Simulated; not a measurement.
InAs in space group P6_3mc (No. 186; In on 2a, In on 2b, As on 2a, As on 2b) at seven volumes, plane-wave PAW PBE, shape and atoms relaxed at each. One row is withheld.

```csv
V (Å³/atom),P (GPa)
26.925,?
27.813,3.47
28.700,1.59
29.588,0.00
30.476,-1.33
31.363,-2.45
32.251,-3.38
```

Fit the shown pressures and predict the withheld one.

P = (3/2)B₀(x^(7/2) − x^(5/2))[1 + (3/4)(B′ − 4)(x − 1)] with x = (V₀/V)^(2/3). Least squares on the six rows gives V₀ = 29.588 Å³/atom, B₀ = 48.3 GPa, B′ = 4.83. At V = 26.925, x = 1.0649 and P = 5.72 GPa. The run itself gave 5.71 GPa.

A made-up cell: these elements were put on the sites of a structure type; the Crystallography Open Database copy checked does not list it. It is not the phase usual at ambient conditions (space group No. 216). The cell was relaxed with PBE under the symmetry of its start; its stability against distortions is not shown here.

Potentials: the later of the program's two PAW sets.
